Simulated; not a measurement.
Input:

La5Ge3O:
```
La5Ge3O
1.0
    9.01281     0.00000     0.00000
   -4.50640     7.80532     0.00000
    0.00000     0.00000     6.72456
La Ge O
10 6 2
Direct
  0.00000   0.77134   0.25000
  0.00000   0.22866   0.75000
  0.22866   0.00000   0.75000
  0.77134   0.00000   0.25000
  0.22866   0.22866   0.25000
  0.77134   0.77134   0.75000
  0.66667   0.33333   0.00000
  0.33333   0.66667   0.00000
  0.33333   0.66667   0.50000
  0.66667   0.33333   0.50000
  0.00000   0.39879   0.25000
  0.00000   0.60121   0.75000
  0.60121   0.00000   0.75000
  0.39879   0.00000   0.25000
  0.60121   0.60121   0.25000
  0.39879   0.39879   0.75000
  0.00000   0.00000   0.00000
  0.00000   0.00000   0.50000
```

This is the PBE-relaxed structure.

Problem. All from DFT-PBE with PAW potentials, unless another level is named. Estimate the electronic character.

Solution. metallic (no gap).

Problem. What about the formation energy from the elements (no fitted shifts)?

Solution. -1.25 eV/atom.

Problem. Give the density of states at the Fermi level.

Solution. 0.54 states/eV per atom (mean over ±0.08 eV).

Space group P6_3/mcm. The first step of the workflow began from a Materials Project structure, measured or hypothetical; the Crystallography Open Database copy checked does not list it. Whether it is the stable phase at ambient conditions was not checked. The cell was relaxed with PBE under the symmetry of its start; its stability against distortions is not shown here. The references are the lowest solids computed at this level, not always the standard phases (solids in place of the gases). Scalar-relativistic: spin–orbit coupling is off unless named, which matters more the heavier the elements.

Potentials: the later of the program's two PAW sets.
